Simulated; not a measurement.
ZrP4Si2:
```yaml
crystal:
  lattice:
    - [3.60317, 0.00000, 0.00000]
    - [-1.80158, 3.12044, 0.00000]
    - [0.00000, 0.00000, 45.00000]
  atoms:
    - { symbol: P, position: [0.33333, 0.66667, 0.39540] }
    - { symbol: Si, position: [0.66667, 0.33333, 0.41633] }
    - { symbol: P, position: [0.66667, 0.33333, 0.46534] }
    - { symbol: Zr, position: [0.00000, 0.00000, 0.50000] }
    - { symbol: P, position: [0.33333, 0.66667, 0.53466] }
    - { symbol: Si, position: [0.33333, 0.66667, 0.58367] }
    - { symbol: P, position: [0.66667, 0.33333, 0.60460] }
```
The layer is periodic in x and y and isolated along z.

Relaxed with r²SCAN+D4. Special points in fractions of this cell's reciprocal vectors: Γ (0.000, 0.000, 0.000); M (0.500, 0.000, 0.000); K (0.333, 0.333, 0.000).

Q: List the band energies nearest the Fermi level at these points for plane-wave PAW r²SCAN+D4 with spin–orbit coupling.

A: In eV from the Fermi level; about four levels below and three above (degenerate sets whole), none deeper than 8.9 eV; points with the same levels are listed once.

```tsv
k	below	above
Γ	-1.80 -1.80 -1.60 -1.60	0.47 0.47 0.62 0.62
M	-0.45 -0.45 -0.37 -0.37	1.07 1.07 1.26 1.26
K	-1.87 -1.87 -1.86 -1.86	1.82 1.82 1.88 1.88
```

Space group P-3m1 (MA2Z4 (octahedral core, outer Z over the far inner Z)-type). The layer was typed in or built on a layer type; whether it exists free-standing was not checked. Symmetry was held in the r²SCAN+D4 relaxation; whether a distortion lowers the energy is not shown. No spin polarisation was allowed.

Potentials: the later of the program's two PAW sets.
